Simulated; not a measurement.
A relaxed structure of Ga. Space group Cmce (No. 64), AFLOW prototype A_oC8_64_f (A11, as in Ga). All values below come from r2SCAN (plane waves to 500 eV, PAW, scalar-relativistic).

```cif
data_Ga4
_chemical_formula_sum 'Ga4'
_space_group_name_H-M_alt 'P 1'
_space_group_IT_number 1
_cell_length_a 4.40893
_cell_length_b 4.40893
_cell_length_c 4.51961
_cell_angle_alpha 90.000
_cell_angle_beta 90.000
_cell_angle_gamma 118.923
loop_
_space_group_symop_operation_xyz
  'x, y, z'
loop_
_atom_site_label
_atom_site_type_symbol
_atom_site_fract_x
_atom_site_fract_y
_atom_site_fract_z
_atom_site_occupancy
Ga1 Ga 0.34401 0.65599 0.58490 1
Ga2 Ga 0.65599 0.34401 0.41510 1
Ga3 Ga 0.84401 0.15599 0.91510 1
Ga4 Ga 0.15599 0.84401 0.08490 1
```

```json
{
 "volume_per_atom": "19.22 Å³",
 "band_gap": "no gap (metallic)",
 "Density of states at the Fermi level": "about 0.15 states/eV/atom (0.05 eV Fermi–Dirac broadening, 12×12×10 k-mesh)",
 "shortest_distances": "Ga–Ga 2.49 Å",
 "k-mesh": "12×12×10"
}
```

Band energies at high-symmetry points (eV from the Fermi level; labels of this space group; no spin-orbit coupling), from −5 eV up to 4.0 eV:

| point | energies |
|---|---|
| Γ | -4.40 -3.98 -1.87 -1.54 -0.78 1.00 1.20 1.29 |
| Y | -4.17 -3.50 -1.78 -1.68 1.17 1.33 3.74 |
| C0 | -1.25 -1.18 -0.22 0.04 1.20 2.19 3.11 |
| Σ0 | -1.25 -1.18 -0.22 0.04 1.20 2.19 3.11 |
| Z | -0.06 -0.06 0.03 0.03 0.19 0.19 2.26 2.26 |
| A0 | -3.80 -3.80 |
| E0 | -3.80 -3.80 |
| T | -1.37 -1.37 -0.83 -0.83 |

No spin polarisation in the result.

The run could not lose the symmetry of its start.
